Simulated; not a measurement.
An input:

Input:
```yaml
crystal:
  lattice:
    - [-2.9727448648, 2.9727448648, 4.2059854082]
    - [2.9727448648, -2.9727448648, 4.2059854082]
    - [2.9727448648, 2.9727448648, -4.2059854082]
  atoms:
    - { symbol: Ba, position: [0.75, 0.25, 0.5] }
    - { symbol: Ba, position: [0.25, 0.75, 0.5] }
    - { symbol: Zr, position: [0.0, 0.0, 0.0] }
    - { symbol: Zr, position: [0.5, 0.5, 0.0] }
    - { symbol: O, position: [0.75, 0.75, 0.0] }
    - { symbol: O, position: [0.25, 0.25, 0.0] }
    - { symbol: O, position: [0.2428536402, 0.7428536402, 0.9857072803] }
    - { symbol: O, position: [0.7571463598, 0.2571463598, 0.0142927197] }
    - { symbol: O, position: [0.7428536402, 0.7571463598, 0.5] }
    - { symbol: O, position: [0.2571463598, 0.2428536402, 0.5] }
kpoints:
  mp_grid: { grid: [4, 4, 4] }
hamiltonian:
  xc: hse06
  pseudopotentials: { kind: paw }
scf:
  n_extra_bands: 10
  occupations: { method: fixed }
output:
  eigenvalues: true
  eigenstates:
    e_range: [-9.0, 13.6]
    kpoints:
      - [0.0, 0.0, 0.0]  # VBM
      - [0.0, 0.0, 0.0]  # CBM
      - [0.0, 0.0, 0.0]  # GAMMA
      - [0.5, 0.5, -0.5]  # M
      - [0.0, 0.0, 0.5]  # X
      - [0.25, 0.25, 0.25]  # P
      - [0.0, 0.5, 0.0]  # N
      - [-0.3748877267, 0.3748877267, 0.3748877267]  # S_0
      - [0.3748877267, 0.6251122733, -0.3748877267]  # S
      - [-0.2497754535, 0.2497754535, 0.5]  # R
      - [0.5, 0.5, -0.2497754535]  # G
```

Q: How many symmetry operations and irreducible k-points will the run report?

A: 16 operations, 13 of 64 k-points.

Q: With a cutoff of 420 eV, how many plane waves at Γ?

A: 2891.

It took about 10 core-minutes (a rough figure) on shared server cores.

The points marked VBM and CBM come from a semilocal run.

Space group I4/mcm (nearly cubic perovskite). The cell lies within 0.15 Å of space group Pm-3m (cubic perovskite), so the lower symmetry may be a remainder of the relaxation. The cell was relaxed with r²SCAN under the symmetry of its start. The run is not spin-polarised. Spin–orbit coupling is left out wherever it is not named.

Potentials: the later of the program's two PAW sets.

The program is a plane-wave DFT code.
